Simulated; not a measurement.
Energy landscape near a InCu structure

These are results of an electronic-structure code, DFT PBEsol, scalar-relativistic, plane waves, PAW, not measurements.

Cutoff 420 eV; k points 12×12×8 on the computed 4-atom cell (Γ-centred); Gaussian smearing, width 0.10 eV; no spin polarisation.

Reference cell:

```
In Cu
1.0
     4.17664    0.00000    0.00000
    -2.08832    3.61707    0.00000
     0.00000    0.00000    4.93565
In Cu
2 2
Direct
  0.33333 0.66667 0.25000
  0.66667 0.33333 0.75000
  0.00000 0.00000 0.50000
  0.00000 0.00000 0.00000
```

Each variant moves atoms of this cell by the vectors given, if any (Å), and then applies a symmetric strain (tensor components, Cartesian axes). The reference cell isn't relaxed at this level. Energies are per atom at zero smearing, counted from the lowest variant. Pressure is positive in compression.

1. strain (xx yy zz yz xz xy, %) 3.26 3.26 0.26 0.00 0.00 0.00
2. strain (xx yy zz yz xz xy, %) -3.02 -3.02 -0.02 0.00 0.00 0.00; moves: In1 (0.000, 0.000, 0.210); In2 (0.000, 0.000, -0.165); Cu3 (0.000, 0.000, 0.071); Cu4 (0.000, 0.000, -0.116)
3. strain (xx yy zz yz xz xy, %) -3.29 -3.29 2.71 0.00 0.00 0.00; moves: In1 (0.000, 0.000, -0.033); In2 (0.000, 0.000, -0.082); Cu3 (0.000, 0.000, 0.055); Cu4 (0.000, 0.000, 0.060)

| result | ΔE (meV/atom) | P (GPa) | largest force (eV/Å) |
| --- | --- | --- | --- |
| A | 74.8 | 6.62 | 1.50 |
| B | 0.0 | 1.99 | 0.51 |
| C | 12.7 | -5.79 | 0.00 |

Task: Which variant gave which result?

Result: A is 2, B is 3, C is 1. The pressure falls as the cell grows: from the smallest volume to the largest the variants are 2, 3, 1.

Cost: 3 timed runs behind this (PBEsol single point; inputs of 4 atoms) took 12 to 21 s of wall time each, on one thread (processor not recorded). The program was a development build.
